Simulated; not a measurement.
The relaxed structure here is a generated cell of NbP: the first start was made by placing the elements on the sites of a structure type, and the end was not matched to a known phase here, so it may be hypothetical.

A relaxed structure of NbP. Level of theory: PBE (plane waves to 420 eV, PAW, scalar-relativistic).

```
CELL_PARAMETERS angstrom
      3.33029     0.00000     0.00000
     -1.66514     2.88411     0.00000
      0.00000     0.00000     3.34085
ATOMIC_POSITIONS crystal
  Nb 0.00000 0.00000 0.00000
  P  0.66667 0.33333 0.50000
```

Question: Find the space group and the Wyckoff positions (tolerance 0.01 Å).

Answer: Space group P-6m2 (No. 187); a = b = 3.330 Å, c = 3.341 Å, α = β = 90.00°, γ = 120.00°

| atom | site | symmetry | x | y | z |
|---|---|---|---|---|---|
| Nb | 1a | -6m2 | 0.0000 | 0.0000 | 0.0000 |
| P | 1f | -6m2 | 0.6667 | 0.3333 | 0.5000 |

This is the AFLOW prototype AB_hP2_187_d_a (B_h, as in WC).

Question: Give the shortest distances between elements (the closest pairs, up to four, under 3.6 Å).

Answer: Nb–P 2.55 Å; Nb–Nb 3.33 Å; P–P 3.33 Å.

```yaml
volume_per_atom: 16.04 Å³
band_gap: no gap (metallic)
Density of states at the Fermi level: about 0.22 states/eV/atom (0.05 eV Fermi–Dirac broadening, 16×16×14 k-mesh)
```

No spin polarisation in the result.

The run could not lose the symmetry of its start; a randomly shaken copy of 4 atoms returns to this structure.

All atoms sit on sites fixed by symmetry, so only the cell could relax.
